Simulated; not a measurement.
The relaxed structure here is a generated cell of P: the first start was made by placing the elements on the sites of a structure type, and the end was not matched to a known phase here, so it may be hypothetical. Known forms of P include space group No. 64.

The end point of a relaxation of P. Computed with r2SCAN (plane waves to 500 eV, PAW, scalar-relativistic).

```cif
data_P2
_chemical_formula_sum 'P2'
_space_group_name_H-M_alt 'P 1'
_space_group_IT_number 1
_cell_length_a 3.48993
_cell_length_b 3.48993
_cell_length_c 3.48993
_cell_angle_alpha 120.164
_cell_angle_beta 120.164
_cell_angle_gamma 89.716
loop_
_space_group_symop_operation_xyz
  'x, y, z'
loop_
_atom_site_label
_atom_site_type_symbol
_atom_site_fract_x
_atom_site_fract_y
_atom_site_fract_z
_atom_site_occupancy
P1 P 0.72762 0.72762 0.00000 1
P2 P 0.27238 0.27238 0.00000 1
```

Task: Find the space group and the Wyckoff positions (tolerance 0.01 Å).

Result: Space group I4/mmm (No. 139); a = 3.481 Å, b = 3.481 Å, c = 4.948 Å, α = 90.00°, β = 90.00°, γ = 90.00°

```tsv
atom	site	symmetry	x	y	z
P	4e	4mm	0.0000	0.0000	0.2724
```

Task: Give the shortest distances between elements (the closest pairs, up to four, under 3.6 Å).

Result: P–P 2.25 Å.

The volume per atom comes out as 14.99 Å³, the density is 3.43 g/cm³ and the band gap comes out as zero (metallic). The density of states at the Fermi level is about 0.31 states/eV/atom (0.05 eV Fermi–Dirac broadening, 19×19×19 k-mesh).

No spin polarisation in the result.

The run could not lose the symmetry of its start, so the end can be a saddle point.

It was reached from a disturbed copy of a Pm-3m (No. 221) cell (simple cubic type), against which it lies -0.03 eV/atom.
